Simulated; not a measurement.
An input:

```yaml
crystal:
  lattice:
    - [3.9293229203, 0.0, 0.0]
    - [-1.9646614601, 3.4028934686, 0.0]
    - [0.0, 0.0, 2.4692033262]
  atoms:
    - { symbol: Mn, position: [0.0, 1.0, 0.0], spin: 3.0 }
    - { symbol: Mn, position: [0.3333333333, 0.6666666667, 0.5], spin: 3.0 }
    - { symbol: Mn, position: [0.6666666667, 0.3333333333, 0.5], spin: 3.0 }
hamiltonian:
  xc: rpbe
  pseudopotentials:
    kind: paw
    paw:
      Mn: "pseudopotentials/Mn.paw"
basis:
  ecutwfc: 420
  fft_grid_basis: typed
kpoints:
  mp_grid: { grid: [12, 12, 17], shift: [0, 0, 0] }
magnetization:
  spin_polarized: true
scf:
  occupations: { method: fermi_dirac, width: 0.05 }
```

Terminal output

```
Engine: dft, x86_64-unknown-linux-gnu
Pseudopotentials: kind: paw
Pseudopotential: Mn, paw, valence charge 15, recommended cutoff 420 eV (normal) 
Functional definition: RPBE
  parameter kappa = 0.804
  parameter beta = 0.06672455060314922
  exchange = rpbe_x(kappa = kappa, mu = beta*pi^2/3)
  correlation = pbe_c(beta = beta)
Crystal: 3 atoms, lattice volume = 33.016 Å³
Basis set: ecut = 420 eV, 633 PW (Γ)
Bands: 33, of which v1, the nominal top of the filled ones, is band 23 counted from 1 (22 counted from 0)
Symmetry: 24 space group operations
Space group: P6/mmm (ITA 191), of the structure as read, at distance tolerance 3.2e-5 Å
Magnetic group: BNS 191.233 (UNI 1463), of the structure as read, at distance tolerance 3.2e-5 Å
k-points: 171 of 2448
Non-local potential: Mn, projectors of the file, l = 0: 3, l = 1: 2, l = 2: 3, l = 3: 1
PAW form: soft (Blöchl's): semilocal exchange-correlation on the pseudo side does not see the compensation charge
PAW frozen core: Mn, regenerated for the run's functional, and the local potential with it (the file was generated under x = pbe(κ = 0.804, μ = 0.2195149727645171), c = pbe(β = 0.06672455060314922))
PAW one-centre angular grid: Mn, 590 points (default); XC on 64 Gauss nodes
Initial density: superposition of atomic densities (chi_scale 0.1, normalization cell)
Starting moments: Σ|m| = 9 μB on 3 of 3 sites
Initial wavefunctions: pseudopotential atomic-orbital guess
Functional: x = rpbe, c = pbe(β = 0.06672455060314922)
SCF iter   1: F=—  HF=-11714.702478 eV  |F-HF|=—  |Δ(HF+E_count)|=         —  Δρ=3.64e-1 (↑3.64e-1 ↓2.07e-1)  dr2=7.70e0  dr2_m=2.41e1  M=0.844 μB ∫|m|=0.922 μB  β_m=0.30  ethr=3.10e-3  ⟨swp⟩=4.5  Hψ=36780  notcnv=0
Mixer restart at iter 1: flushing history
SCF iter   2: F=—  HF=-11709.605388 eV  |F-HF|=—  |Δ(HF+E_count)|=         —  Δρ=2.25e-1 (↑2.25e-1 ↓1.71e-1)  dr2=1.20e0  dr2_m=1.17e1  M=0.886 μB ∫|m|=0.936 μB  β_m=0.30  ethr=3.10e-3  ⟨swp⟩=3.4  Hψ=23226  notcnv=0  defer=1025
Mixer restart at iter 2: flushing history
SCF iter   3: F=—  HF=-11708.911252 eV  |F-HF|=—  |Δ(HF+E_count)|=   6.94e-1  Δρ=1.47e-1 (↑1.35e-1 ↓1.47e-1)  dr2=6.35e-2  dr2_m=5.95e0  M=0.847 μB ∫|m|=0.879 μB  β_m=0.60  ethr=2.66e-3  ⟨swp⟩=2.3  Hψ=17201  notcnv=0  defer=1023
SCF iter   4: F=—  HF=-11711.261375 eV  |F-HF|=—  |Δ(HF+E_count)|=    2.35e0  Δρ=9.70e-2 (↑9.70e-2 ↓2.85e-2)  dr2=2.93e0  dr2_m=4.72e-1  M=0.287 μB ∫|m|=0.316 μB  β_m=0.50  ethr=1.41e-4  ⟨swp⟩=4.0  Hψ=31672  notcnv=0  defer=938
...
an SCF along what the orbitals of the run's state read of its open shells (or to have them read: on a GPU, or by another smearing), with 12 of the crystal's symmetry operations given up, reached no lower state that the run goes on to. This is no proof of a minimum
SCF iter   1: F=—  HF=-11713.819581 eV  |F-HF|=—  |Δ(HF+E_count)|=         —  Δρ=2.76e-1 (↑2.76e-1 ↓2.14e-1)  dr2=7.44e0  dr2_m=1.61e1  M=0.325 μB ∫|m|=2.337 μB  β_m=0.30  ethr=3.10e-3  ⟨swp⟩=4.4  Hψ=37562  notcnv=0  defer=20
Mixer restart at iter 1: flushing history
SCF iter   2: F=—  HF=-11708.956270 eV  |F-HF|=—  |Δ(HF+E_count)|=    4.86e0  Δρ=1.54e-1 (↑1.54e-1 ↓1.30e-1)  dr2=1.07e0  dr2_m=5.83e0  M=0.352 μB ∫|m|=2.907 μB  β_m=0.49  ethr=3.10e-3  ⟨swp⟩=3.4  Hψ=23195  notcnv=0  defer=1112
SCF iter   3: F=—  HF=-11709.629005 eV  |F-HF|=—  |Δ(HF+E_count)|=   6.73e-1  Δρ=6.82e-2 (↑6.82e-2 ↓5.46e-2)  dr2=3.10e-1  dr2_m=1.06e0  M=0.275 μB ∫|m|=2.492 μB  β_m=0.53  ethr=2.38e-3  ⟨swp⟩=2.2  Hψ=13734  notcnv=0  defer=1112
SCF iter   4: F=—  HF=-11709.990230 eV  |F-HF|=—  |Δ(HF+E_count)|=   3.61e-1  Δρ=2.48e-2 (↑2.48e-2 ↓2.21e-2)  dr2=3.47e-1  dr2_m=8.85e-2  M=0.222 μB ∫|m|=2.100 μB  β_m=0.46  ethr=6.88e-4  ⟨swp⟩=2.9  Hψ=20992  notcnv=0  defer=1091
SCF iter   5: F=—  HF=-11709.989524 eV  |F-HF|=—  |Δ(HF+E_count)|=   7.06e-4  Δρ=1.27e-2 (↑1.27e-2 ↓1.07e-2)  dr2=2.09e-2  dr2_m=3.62e-2  M=0.193 μB ∫|m|=2.015 μB  β_m=0.73  ethr=6.88e-4  ⟨swp⟩=2.9  Hψ=16358  notcnv=0  defer=1072
SCF iter   6: F=—  HF=-11709.996898 eV  |F-HF|=—  |Δ(HF+E_count)|=   7.37e-3  Δρ=1.54e-2 (↑1.09e-2 ↓1.54e-2)  dr2=1.11e-1  dr2_m=1.89e-2  M=0.135 μB ∫|m|=1.229 μB  β_m=0.73  ethr=4.64e-5  ⟨swp⟩=3.0  Hψ=24457  notcnv=0  defer=1061
SCF iter   7: F=—  HF=-11710.010727 eV  |F-HF|=—  |Δ(HF+E_count)|=   1.38e-2  Δρ=6.62e-3 (↑5.20e-3 ↓6.62e-3)  dr2=2.24e-3  dr2_m=1.01e-2  M=0.157 μB ∫|m|=1.382 μB  β_m=0.87  ethr=4.64e-5  ⟨swp⟩=2.9  Hψ=22403  notcnv=0  defer=1042
SCF iter   8: F=—  HF=-11710.014262 eV  |F-HF|=—  |Δ(HF+E_count)|=   3.53e-3  Δρ=7.33e-3 (↑7.33e-3 ↓2.39e-3)  dr2=3.15e-2  dr2_m=1.98e-3  M=0.135 μB ∫|m|=1.148 μB  β_m=0.56  ethr=4.97e-6  ⟨swp⟩=2.2  Hψ=21586  notcnv=0  defer=1043
SCF iter   9: F=—  HF=-11710.011804 eV  |F-HF|=—  |Δ(HF+E_count)|=   2.46e-3  Δρ=3.38e-3 (↑2.28e-3 ↓3.38e-3)  dr2=7.60e-4  dr2_m=2.31e-3  M=0.140 μB ∫|m|=1.089 μB  β_m=0.66  ethr=4.97e-6  ⟨swp⟩=2.1  Hψ=21873  notcnv=0  defer=1032
SCF iter  10: F=—  HF=-11710.011993 eV  |F-HF|=—  |Δ(HF+E_count)|=   1.88e-4  Δρ=1.07e-3 (↑1.03e-3 ↓1.07e-3)  dr2=6.85e-6  dr2_m=3.28e-4  M=0.123 μB ∫|m|=0.866 μB  β_m=0.83  ethr=1.69e-6  ⟨swp⟩=2.1  Hψ=19872  notcnv=0  defer=1016
an SCF from ferrimagnetic starting moments (3.00, 3.00, -3.00 Bohr magnetons, atom by atom) was given up at its iteration 10, 0.28 meV above the state that the run had reached, since its net and absolute moments had come back to that state's: that state stands. The bands of the close that named these starting moments, or of the one ahead of a search that led to it (under cold or Methfessel-Paxton smearing those of the Gaussian ahead of it) read a cost of +5.60 meV for the turn to them, carried on from a small turn (+5.60 by the pairs of d shells alone)
SCF converged after 21 iterations
Magnetization: 0.1600 μB (22.5800 up, 22.4200 down)
Absolute magnetization: 0.6743 μB (∫|ρ↑−ρ↓|, with the PAW one-centre terms)
Spin contamination: 0.0619 ħ² per cell (⟨S²⟩ above its minimum at these occupations)
Per-site moments (μB) at R_I (Å): [(0.3973694530539867, 1.0185463720575), (-0.11642190841733109, 0.9357957038721854), (-0.11642190841733142, 0.9357957038721854)]
Free energy (F): -11710.012275 eV
Harris-Foulkes:  -11710.012275 eV  (|F-HF|=1.86e-8)
Internal energy: -11709.984183 eV  (E = F + TS)
E sigma→0 (E₀):  -11709.998229 eV
Entropy (-TS):   -0.028092 eV (-9.364 meV/atom)
Fermi energy:    19.806193 eV
--- Per-component energies (eV) ---
  E_band       = -492.346061
  E_kinetic    = 924.599015
  E_local      = -4786.014987  (includes V_loc(G=0)·N_el)
  E_nonlocal   = 707.700032
  E_hartree    = 1992.292203
  E_xc         = -346.943457
  E_vxc        = -444.067539  (∫ρ·V_xc dr)
  E_paw        = -3903.921498  (= ΣΔE_a)
  E_vpaw       = -879.145953  (= ΣTr[D̂ρ^β])
  E_aug_tail   = -0.000026  (compensation charges beyond the density's cutoff)
  E_ewald      = -6297.546402
  E_core_change = -0.149063  (= ΣΔE_core)
  E_smearing   = -0.028092  (= −TS)
  E_closure    = -0.000000  (closes the sum)
  Σ components = -11710.012275   (vs F -11710.012275, Δ=0.00e0)
```

Command:

```sh
dft run input.yaml --threads 2 --pin off --max-ram 5120MiB --backend cpu --events-out ev --progress --plain --runs-dir out
```

On 2 threads of Intel(R) Xeon(R) Platinum 8559C (Emerald Rapids) (shared host) this took about 110 s of wall time and 210 s of CPU time.
